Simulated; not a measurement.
## How far is this In₂GaP₃ from the hull?

All numbers below come from an electronic-structure code, DFT PBE, scalar-relativistic, plane waves, PAW. All cells share a 420 eV cutoff and Γ-centred k meshes spaced at most about 0.3 Å⁻¹ (about 0.25 or finer for metals, 2π included). No spin polarisation.

Formation energies are uncorrected and refer to the elements' standard structures at the same level. The references include black phosphorus.

All energies are static (0 K, no zero-point motion). The reference form of P is held partly by dispersion forces, which this level lacks.

The competitors are the elements and 6 reference phases of this chemical system (from databases or known types: GaP, In3Ga, InGa, InGaP2, InP, InP3), relaxed at the same level; other known phases may be missing.

The candidate was reached from: LuB2Ru3 type (P6/mmm).

```
CELL_PARAMETERS angstrom
6.47820 0.00000 0.00000
-3.23910 5.61029 0.00000
0.00000 0.00000 3.99771
ATOMIC_POSITIONS crystal
In 0.66667 0.33333 0.00000
In 0.33333 0.66667 0.00000
Ga 0.00000 0.00000 0.00000
P 0.50000 0.00000 0.50000
P 0.00000 0.50000 0.50000
P 0.50000 0.50000 0.50000
```

**Question.** Is it stable, and against what?

**Answer.** Not stable. Its formation energy is 0.491 eV/atom. The lowest competing mixture at this composition is this:

```json
{"phase": "GaP", "space group": "F-43m (No. 216)", "source": "Materials Project", "share of atoms": "0.3333", "ΔE_f (eV/atom)": "-0.432"}
{"phase": "InP", "space group": "F-43m (No. 216)", "source": "Materials Project", "share of atoms": "0.6667", "ΔE_f (eV/atom)": "-0.245"}
```

The mixture lies at -0.307 eV/atom, and the candidate lies 0.80 eV/atom above it. The candidate matches no cell in the subsets of the Crystallography Open Database and the Materials Project at hand. A phase this far over the hull is unlikely to be made.
